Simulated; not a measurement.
An input:

Input:
```yaml
crystal:
  lattice:
    - [0.0, 2.6260078045, 2.6260078045]
    - [2.6260078045, 0.0, 2.6260078045]
    - [2.6260078045, 2.6260078045, 0.0]
  atoms:
    - { symbol: La, position: [0.5, 0.5, 0.5] }
    - { symbol: N, position: [0.0, 0.0, 0.0] }
kpoints:
  mp_grid: { grid: [10, 10, 10] }
  band_path:
    path:
      - [[0.0, 0.0, 0.0], [0.5, 0.0, 0.5], [0.625, 0.25, 0.625]]  # Γ-X-U
      - [[0.375, 0.375, 0.75], [0.0, 0.0, 0.0], [0.5, 0.5, 0.5], [0.5, 0.25, 0.75], [0.5, 0.0, 0.5]]  # K-Γ-L-W-X
    npoints: 12
basis: { ecutwfc: 600, xc_grid: 2 }
hamiltonian:
  xc: pbesol
  pseudopotentials: { paw: { folder: ./paw }, kind: paw_fr }
magnetization: { noncollinear: true, spin_orbit: true }
scf:
  n_extra_bands: 12
  convergence: { dr2_threshold: 0.0000000001 }
  occupations: { method: gaussian, width: 0.05 }
output: { eigenvalues: true }
```

Question: How many symmetry operations and irreducible k-points will the run report?

Answer: 48 operations, 47 of 1000 k-points.

Question: With a cutoff of 600 eV, how many plane waves at Γ?

Answer: 1243.

It took about 19 core-seconds (a rough figure) on shared server cores.

Space group Fm-3m (rock salt). The start of the workflow was typed in or built on a structure type; the Crystallography Open Database files this formula in space group No. 225, but the cells were not matched. Whether it is the stable phase at ambient conditions was not checked. The PBEsol relaxation kept the symmetry of its start. At this level the phase is dynamically unstable (imaginary phonons).

Potentials: the earlier of the program's two PAW sets. The files were generated under PBE; for other functionals the program regenerates the frozen cores, and for LDA and PBEsol the local potential too.

The program is a plane-wave DFT code.
